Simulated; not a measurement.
The cell whose phonons are given is a generated cell of TaAs: the first start was made by placing the elements on the sites of a structure type, and the end was not matched to a known phase here, so it may be hypothetical. Known forms of TaAs include space group No. 109.

Phonons of a relaxed structure of TaAs by density-functional perturbation theory (low response-accuracy setting, no LO–TO term) at Γ and zone-boundary points with q components 0 or ½ of the primitive reciprocal vectors. Calculation: PBE (plane waves to 420 eV, PAW, scalar-relativistic). Γ-centred k-mesh 12×12×12, Fermi–Dirac smearing 0.05 eV. The values are rounded to 5 cm⁻¹; in metals and narrow-gap cells they move by 10 % and more with mesh and smearing.

```
CELL_PARAMETERS angstrom
      3.21452     0.00000     0.00000
      0.00000     3.21452     0.00000
      0.00000     0.00000     3.21452
ATOMIC_POSITIONS crystal
  Ta 0.00000 0.00000 0.00000
  As 0.50000 0.50000 0.50000
```

Space group Pm-3m (No. 221), CsCl type.

| q | wavenumbers (cm⁻¹; i marks imaginary) |
|---|---|
| Γ | 0 (×3), 155 (×3) |
| X (½, 0, 0) | 95 (×2), 135, 155 (×2), 205 |
| M (½, ½, 0) | 95 (×2), 110, 125, 170 (×2) |
| R (½, ½, ½) | 75 (×3), 205 (×3) |

No instability shows at these points (nothing beyond 15i cm⁻¹, the threshold used here). Other wavevectors were not sampled, so this does not prove stability.

No spin polarisation in the result.
